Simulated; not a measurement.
Te2O3F2 — quadrupolar parameters

The cell is a computed structure from the Materials Project (it need not be an observed phase), taken as it stands.

```yaml
crystal:
  lattice:
    - [5.14560, 0.00000, 0.00000]
    - [-0.29208, 6.24382, 0.00000]
    - [-2.37970, -1.13314, 6.35864]
  atoms:
    - { symbol: Te, position: [0.61374, 0.90306, 0.21217] }
    - { symbol: Te, position: [0.38626, 0.09694, 0.78783] }
    - { symbol: Te, position: [0.86763, 0.52388, 0.75759] }
    - { symbol: Te, position: [0.13237, 0.47612, 0.24241] }
    - { symbol: O, position: [0.88623, 0.64940, 0.06839] }
    - { symbol: O, position: [0.11377, 0.35060, 0.93161] }
    - { symbol: O, position: [0.47919, 0.63188, 0.29104] }
    - { symbol: O, position: [0.52081, 0.36812, 0.70896] }
    - { symbol: O, position: [0.64054, 0.18211, 0.06563] }
    - { symbol: O, position: [0.35946, 0.81789, 0.93437] }
    - { symbol: F, position: [0.66999, 0.95451, 0.70805] }
    - { symbol: F, position: [0.33001, 0.04549, 0.29195] }
    - { symbol: F, position: [0.10240, 0.69958, 0.47281] }
    - { symbol: F, position: [0.89760, 0.30042, 0.52719] }
```

Atoms are numbered from 1 in the order listed; like atoms form one site, named after its first atom.

The numbers come from a DFT calculation (r2SCAN, plane waves and PAW, scalar-relativistic, 500 eV cutoff, Γ-centred 5×4×4 k-points, Fermi–Dirac smearing 0.02 eV).

C_Q = eQV_zz/h, which is 24.18 MHz for Q = 1 b and V_zz = 10²¹ V/m²; η = (V_xx − V_yy)/V_zz. Directions are in the Cartesian axes of the cell vectors above, for the atom listed; none is given where the gradient is under 0.02 or η is above 0.95.

```csv
site,first atom,first shell,V_zz (10²¹ V/m²),η,"direction of V_zz (x, y, z)"
Te1,1,"3 O at 1.89–2.16 Å, 1 F at 1.94 Å; also 1 O at 2.48 Å",-58.1,0.26,0.63 0.10 0.77
Te3,3,"3 O at 1.89–2.13 Å, 1 F at 2.01 Å",-52.3,0.41,0.20 0.91 -0.36
O5,5,"2 Te at 1.92–2.13 Å, angle 104°; also 1 Te at 2.48 Å",-10.66,0.87,0.73 0.66 0.18
O7,7,"2 Te at 1.89–2.02 Å, angle 137°",13.40,0.47,0.71 0.71 -0.01
O9,9,"2 Te at 1.89–2.16 Å, angle 104°",11.19,0.54,0.29 -0.16 0.94
F11,11,1 Te at 1.94 Å,15.24,0.06,0.88 -0.42 -0.23
F13,13,1 Te at 2.01 Å,12.63,0.09,-0.35 0.57 0.74
```

At F11 and F13 V_zz points along its bond to Te (within 3°) in each case. At O7 V_zz runs parallel to the line that joins its two neighbours (within 4°).

Without spin–orbit coupling the gradients at and beside Te can be off by some per cent, at some sites by more.

Hardware: 1 thread of Intel Xeon Platinum 8488C (Sapphire Rapids) (x86_64; 2 cores open to the job, memory cap 2.5 GiB, no GPU), a shared host with a load of 1.2 a core. Wall time 71 s, CPU time 71 s, peak memory 1.2 GiB.
